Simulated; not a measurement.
Be$_{4}$H:
```xyz
5
Lattice="2.2233 0.0000 0.0000 -1.1117 1.9255 0.0000 0.0000 0.0000 8.4269" Properties=species:S:1:pos:R:3 pbc="T T T"
Be     0.0000     1.2836     5.6662
Be     1.1117     0.6418     7.5156
Be     0.0000     1.2836     0.9113
Be     1.1117     0.6418     2.7607
H      0.0000     0.0000     4.2134
```

Relaxed with r²SCAN+D4. Special points in fractions of this cell's reciprocal vectors: Γ (0.000, 0.000, 0.000); M (0.500, 0.000, 0.000); K (0.333, 0.333, 0.000); A (0.000, 0.000, 0.500); L (0.500, 0.000, 0.500); H (0.333, 0.333, 0.500).

Task: List the band energies nearest the Fermi level at these points for r²SCAN+D4 (plane waves, PAW).

Result: In eV from the Fermi level; about four levels below and three above (degenerate sets whole), none deeper than 8.9 eV; points with the same levels are listed once.

```
k                          below                above
-  -----------------------------  -------------------
Γ                    -6.47 -3.31      5.04 5.38 16.10
M        -4.11 -3.71 -2.82 -0.31       1.74 3.66 3.74
K  -0.62 -0.62 -0.18 -0.12 -0.12  5.21 5.74 6.40 6.40
A              -8.86 -7.88 -1.73     1.63 10.77 10.99
L        -4.64 -3.11 -2.91 -0.30       2.06 2.84 2.88
H        -0.61 -0.61 -0.12 -0.12  1.89 2.16 6.40 6.40
```

Space group P-3m1. The start of the workflow was typed in or built on a structure type; neither database checked (COD, Materials Project) lists it. Its standing as an ambient phase is unchecked. Symmetry was held in the r²SCAN+D4 relaxation; whether a distortion lowers the energy is not shown. Its formation energy is positive at this level, so the cell may be metastable or incomplete.

Potentials: the earlier of the program's two PAW sets. The files were generated under PBE; for other functionals the program regenerates the frozen cores, and for LDA and PBEsol the local potential too.
